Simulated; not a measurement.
Relaxed SnS (rock salt):

```
CELL_PARAMETERS angstrom
      0.00000     5.69341     5.69341
      2.84671     2.84671     5.69341
      2.84671     2.84671     0.00000
ATOMIC_POSITIONS crystal
  Sn 0.00000 0.50000 0.50000
  Sn 0.50000 0.50000 0.50000
  S  0.00000 0.00000 0.00000
  S  0.50000 0.00000 0.00000
```

A phonon eigenvector at X = (0.5, 0.5, 0.0) is frozen into this cell: atom i moves by Q times the vector below, so Q is the largest atomic displacement, in Å. The cell is held. It is one choice among 2 degenerate patterns. (q is in reciprocal vectors of the primitive cell; the cell shown is doubled to hold the pattern.)

| atom | x | y | z |
|---|---|---|---|
| Sn1 | 0.000 | 0.103 | 0.000 |
| Sn2 | 0.000 | -0.103 | 0.000 |
| S3 | 0.000 | -1.000 | 0.000 |
| S4 | 0.000 | 1.000 | 0.000 |

Computed with LDA (plane waves to 420 eV, PAW, scalar-relativistic). k mesh 10×10×10 (Γ-centred), Fermi-Dirac smearing 0.05 eV. E stands for the smeared free energy. SnS was relaxed with its symmetry unable to fall. This is one of several known forms of SnS; the measured ambient cells at hand have space group No. 62. The zero of ΔE is the undisplaced structure.

```csv
Q (Å),ΔE (eV/cell)
-0.100,0.0084
-0.067,0.0035
-0.033,0.0008
0.000,0.0000
0.033,0.0008
0.067,0.0035
0.100,0.0084
```

Problem. Which DFPT wavenumber at X = (0.5, 0.5, 0.0) belongs to this mode?
(A) 79 cm⁻¹
(B) 109 cm⁻¹
(C) 53 cm⁻¹

Solution. A, 79 cm⁻¹. The curvature of the scan gives 78 cm⁻¹

(A displaced cell: forces are minus the slopes of the energy, force constants its curvatures, and phonons follow from these.)
